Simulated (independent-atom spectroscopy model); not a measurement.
Simulated: angle-resolved photoelectron peak ratio of a uniform film on a substrate, with effective attenuation lengths from TPP-2M inelastic mean free paths (nominal band gaps) corrected for elastic scattering by the single-scattering albedo, Dirac-Hartree-Slater cross sections, magic-angle geometry in the dipole approximation. Angles are from the surface normal. Film Cu (8.7 g/cm³) on InP (4.81 g/cm³), photon energy 1486.7 eV, peaks Cu 2p3/2 (film) and In 3d5/2 (substrate).

Attenuation lengths: 0.754 nm for the film peak in the film, 1.27 nm for the substrate peak in the film and 1.98 nm in the substrate.

Question: The model is R = R∞·[1 − exp(−d/(L_f cos θ))]/exp(−d/(L_s cos θ)), with L_f and L_s the lengths of the film and substrate peaks in the film, and R∞ = 2.008 the ratio of the two bulk signals. How thick is the film?

| emission angle (°) | film/substrate ratio |
| --- | --- |
| 0 | 5.10 |
| 10 | 5.22 |
| 20 | 5.59 |
| 30 | 6.33 |
| 40 | 7.71 |
| 45 | 8.85 |
| 50 | 10.5 |
| 55 | 13.2 |

Answer: d = 1.4 nm. At normal emission 1 − exp(−d/L_f) = 0.844 and exp(−d/L_s) = 0.332, which gives R ≈ 5.10.
